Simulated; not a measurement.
Data:

TiGe:
Space group P6₃/mmc (No. 194); a = 3.597 Å, b = 3.597 Å, c = 6.455 Å, α = 90.00°, β = 90.00°, γ = 120.00°

| atom | site | symmetry | x | y | z |
|---|---|---|---|---|---|
| Ti | 2a | -3m. | 0.0000 | 0.0000 | 0.0000 |
| Ge | 2c | -6m2 | 0.3333 | 0.6667 | 0.2500 |

This is the PBE-relaxed structure.

### Question
All from PBE in a plane-wave PAW code, unless another level is named. Estimate the electronic character.

### Answer
metallic (no gap).

### Question
And the density of states at the Fermi level?

### Answer
0.40 states/eV per atom (mean over ±0.08 eV).

### Question
Predict the formation energy from the elements (no fitted shifts).

### Answer
-0.42 eV/atom.

Space group P6_3/mmc (NiAs type). A made-up cell: these elements were put on the sites of a structure type; neither database checked (COD, Materials Project) lists it. Whether it is the stable phase at ambient conditions was not checked. The cell was relaxed with PBE under the symmetry of its start; whether a distortion lowers the energy is not shown. The run is not spin-polarised. The references are the lowest solids computed at this level, not always the standard phases. Scalar-relativistic: spin–orbit coupling is off unless named, which matters more the heavier the elements.

Potentials: the later of the program's two PAW sets.
